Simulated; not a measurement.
**Stability test of a OsRu3 cell**

Method: DFT PBE, scalar-relativistic, plane waves, PAW. Plane waves to 420 eV, a k mesh through Γ of 12×12×12 on the computed 4-atom cell and Gaussian smearing (0.10 eV); no spin polarisation.

The cell below (4 atoms, Pm-3m (No. 221)) is relaxed within its symmetry. It is a trial structure, and others of OsRu3 can lie lower.

```
Ru Os
1.0
     3.82156    0.00000    0.00000
     0.00000    3.82156    0.00000
     0.00000    0.00000    3.82156
Ru Os
3 1
Direct
  0.00000 0.50000 0.50000
  0.50000 0.00000 0.50000
  0.50000 0.50000 0.00000
  0.00000 0.00000 0.00000
```

For the test a repeat of it with 8 atoms was strained at random by about 1.5 %, the atoms were moved at random (σ = 0.10 Å), and all was relaxed without symmetry on a coarse k mesh with 0.1 eV smearing.

For metals, differences of a few meV/atom aren't resolved. Spin–orbit coupling is left out.

Question: What happens?

Answer: It returns to Pm-3m (No. 221), within 1 meV/atom of the start's energy. So it is a local minimum, stable against the distortions that fit this cell and this draw; softer or longer ones aren't excluded.

Cost: 3 runs of about 7.1 core-minutes in all, on Arm Neoverse V1 (shared hosts).